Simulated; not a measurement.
**Formation energy of PaSb (CrB-type structure)**

Method: PBEsol, scalar-relativistic; collinear spin; PAW, 420 eV, Γ-centred 8×8×6 mesh, 0.05 eV Gaussian smearing. The datasets are the program's generated set soft_2.

This is a trial structure: such lanthanide and actinide compounds mostly take the rock-salt structure.

The structure is orthorhombic, space group Cmcm (No. 63). The conventional cell has a = 3.905 Å, b = 11.402 Å, c = 4.755 Å, α = 90.00°, β = 90.00°, γ = 90.00°. Around Pa (site symmetry m2m) lie 7 Sb at 3.07 to 3.27 Å. Sb (site symmetry m2m) has 7 Pa at 3.07 to 3.27 Å and 2 Sb at 3.41 Å as nearest neighbours. (Shells end 15 % past the nearest neighbour.)

The elements were computed in their standard states with the same datasets, cutoff and functional (metals past bismuth relaxed, though not below 94.5 % of their measured volumes, the rest of the way estimated from pressure and bulk modulus). The compound's run is ferromagnetic, with site spin moments Pa 0.14 μB. Absolute energies hang on the potentials; compare differences alone.

Energy of the relaxed cell (4 atoms, smearing extrapolated to zero): -39751.413 eV. Elements, in eV/atom: Pa -13466.883, Sb -6408.086.

Q: What is the formation energy?

A: [-39751.413 − (2 × -13466.883 + 2 × -6408.086)] / 4 = -0.37 eV/atom, or -36 kJ per mole of atoms.

The value is for 0 K, without zero-point energy. A negative value shows stability against the elements alone, not against other compounds or structures.

These numbers lack spin–orbit coupling. The run wasn't fully tested for a lower electronic state. Site moments are of spin, integrated over atomic spheres.

Run time: a run of the calculation behind this (4 atoms in its input, 3 SCF iterations) took 39 s of wall time on 4 threads of AMD EPYC 7B13 (Zen 3), with a peak memory of 1.6 GiB. Launch command: `dft run input.yaml --threads 4 --pin off --max-ram 4096MiB --backend cpu --events-out ev --progress --plain --runs-dir out`. The host was shared, so the time is rough. The program was a development build.
